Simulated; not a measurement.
**YTaN3: computed property card**

YTaN₃ (cubic perovskite, Pm-3m), a = 4.015 Å, b = 4.015 Å, c = 4.015 Å, α = 90.00°, β = 90.00°, γ = 90.00°.

Space group Pm-3m (No. 221), cubic perovskite; conventional cell a = b = c = 4.0147 Å, α = β = γ = 90.00°.

Method: PBEsol in a plane-wave PAW code. The cell and atoms are relaxed at this level. Other levels are named where they apply.

### Cell and energy

```json
{
 "volume_per_atom": "12.94 Å³",
 "density": "8.00 g/cm³",
 "Formation energy from the elements (no fitted shifts)": "-0.95 eV/atom"
}
```

### Electronic structure

```json
{
  "electronic_character": "metallic (no gap)",
  "Density of states at the Fermi level": "0.53 states/eV per atom (mean over ±0.08 eV)",
  "Gap with spin–orbit coupling": "none (metallic)"
}
```

### Mechanics

```json
{
 "Bulk modulus (Birch–Murnaghan fit)": "217 GPa",
 "Pressure derivative B′": "4.0",
 "Elastic constants (relaxed ions, GPa)": "C11 = 467, C12 = 96.3, C44 = 57.5",
 "mechanical_stability": "stable (all eigenvalues of C positive)",
 "hill_bulk_and_shear_moduli": "220 and 94.0 GPa",
 "Young's modulus": "247 GPa",
 "Poisson's ratio": "0.31",
 "debye_temperature_from_the_elastic_constants": "486 K"
}
```

### Phonons

```json
{
  "highest_zone_centre_frequency": "731 cm^-1",
  "zone_centre_stability": "unstable, softest mode 244i cm⁻¹"
}
```

The start of the workflow was typed in or built on a structure type; neither database checked (COD, Materials Project) lists it. Its standing as an ambient phase is unchecked. The cell was relaxed with PBEsol under the symmetry of its start. The run is not spin-polarised. With an odd number of electrons in the cell and no spin polarisation, the count alone makes it a metal. As this level gives no gap, shear constants depend on the k-mesh and smearing (Fermi–Dirac, 0.1 eV here). As this level gives no gap, phonon frequencies hold no LO–TO term and depend on the k-mesh and smearing (Fermi–Dirac, 0.1 eV here). The references are the lowest solids computed at this level, not always the standard phases (solids in place of the gases). Spin–orbit coupling is left out wherever it is not named.

Potentials: the later of the program's two PAW sets.
